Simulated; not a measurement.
Formation energies at 0 K from PBEsol (plane waves, PAW), against the elements in the same set-up, with no fitted corrections:

| phase | ΔH_f (eV/atom) |
|---|---|
| Ti3Al, P6_3/mmc (Al on 2c, Ti on 6h) | -0.275 |
| TiAl2, Cmmm (Ti on 4i, Al on 2b, Al on 2d, Al on 4j) | -0.429 |
| TiAl, CsCl type | -0.263 |

Is TiAl3, Pmm2 (Ti on 1b, Al on 1d, Al on 1c, Al on 1a) stable against these phases and the elements? Estimate its formation energy too.

Its ΔH_f is -0.239 eV/atom. The lowest competing mixture of the listed phases and the elements is 0.75 TiAl2 + 0.25 Al (fractions of atoms) at -0.321 eV/atom, so it lies 82 meV/atom above it and would decompose. The usual phases of TiAl3 (tetragonal, D0_22 type) and TiAl (L1_0 type) are not in this set. So the distance is a lower bound to that from the full hull, and the verdict holds for this Pmm2 cell, not for TiAl3 as such.

Not the usual ambient phase: TiAl, CsCl type. Standing as an ambient phase not checked: TiAl3, Pmm2 (Ti on 1b, Al on 1d, Al on 1c, Al on 1a); TiAl2, Cmmm (Ti on 4i, Al on 2b, Al on 2d, Al on 4j). Perhaps ordered models of mixed-site phases: TiAl3, Pmm2 (Ti on 1b, Al on 1d, Al on 1c, Al on 1a). Unstable at this level: TiAl, CsCl type. All cells were relaxed under the symmetry of their starts (and spin orders); stability against distortions was not tested throughout. Rows with no word on spin ran without spin polarisation.

Potentials: the later of the program's two PAW sets.

Formation energies count from the lowest solids of the elements computed at the same level, not from gases.
